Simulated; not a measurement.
This input for CrB-type AcP was spoiled on purpose:

```yaml
crystal:
  lattice:
    - [2.0714789065, -5.9997705874, 0.0]
    - [2.0714789065, 5.9997705874, 0.0]
    - [0.0, 0.0, 4.7129279064]
  atoms:
    - { symbol: Ac, position: [0.8750226468, 0.1249773532, 0.25] }
    - { symbol: Ac, position: [0.1249773532, 0.8750226468, 0.75] }
    - { symbol: P, position: [0.621834282, 0.378165718, 0.25] }
    - { symbol: P, position: [0.378165718, 0.621834282, 0.75] }
basis:
  ecutwfc: 600
  ecutrho_ratio: 5
kpoints:
  mp_grid: { grid: [8, 8, 8] }
hamiltonian:
  xc: pbe
  hubbard: { sites: [{ species: P, l: g, u_eff: 4.0 }] }
scf:
  occupations: { method: gaussian, width: 0.05 }
  max_iter: 50
output:
  forces: true
  stress: true
```

Launched as:
```sh
dft run input.yaml --threads 2 --pin off --max-ram 3072MiB --backend cpu --events-out ev --progress --plain --runs-dir out
```

Problem. What is wrong with it?

Solution. A U on a shell that isn't there. Against the sound input: hamiltonian.hubbard: {"sites": [{"species": "P", "l": "g", "u_eff": 4.0}]} (the cap on iterations is only a precaution).

What the program printed:

```
Error: YAML parse error: error: line 18 column 12: hamiltonian.hubbard: unknown variant `g`, expected one of `s`, `p`, `d`, `f`
  --> <input>:18:12
   |
```

The input was refused before any iteration. It ran for 0.02 s on 2 threads of Arm Neoverse V1 (shared host), peak memory 0.02 GiB. The run before the change (PBE, 600 eV, 8×8×8 mesh) gave:

```tsv
run	P (GPa)	gap on the mesh (eV)	cell moment (μB)	largest force component (eV/Å)
sound	0.1	metal	–	0.006
```

The start was a prototype's sites filled with these elements, not a measured cell.
